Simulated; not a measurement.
Consider the following.

ZnO:
```cif
data_O2Zn2
_chemical_formula_sum 'Zn2 O2'
_space_group_name_H-M_alt 'P 1'
_space_group_IT_number 1
_cell_length_a 3.23490
_cell_length_b 3.23490
_cell_length_c 5.21190
_cell_angle_alpha 90.000
_cell_angle_beta 90.000
_cell_angle_gamma 120.000
loop_
_space_group_symop_operation_xyz
  'x, y, z'
loop_
_atom_site_label
_atom_site_type_symbol
_atom_site_fract_x
_atom_site_fract_y
_atom_site_fract_z
_atom_site_occupancy
Zn1 Zn 0.66667 0.33333 0.00238 1
Zn2 Zn 0.33333 0.66667 0.50238 1
O1 O 0.66667 0.33333 0.62282 1
O2 O 0.33333 0.66667 0.12282 1
```

This is the r²SCAN-relaxed structure.

Problem. All from r²SCAN in a plane-wave PAW code, unless another level is named. Estimate the Bader charges.

Solution. Zn +1.28, O -1.28 e.

Space group P6_3mc (wurtzite). The cell was relaxed with r²SCAN under the symmetry of its start.

Potentials: the later of the program's two PAW sets.
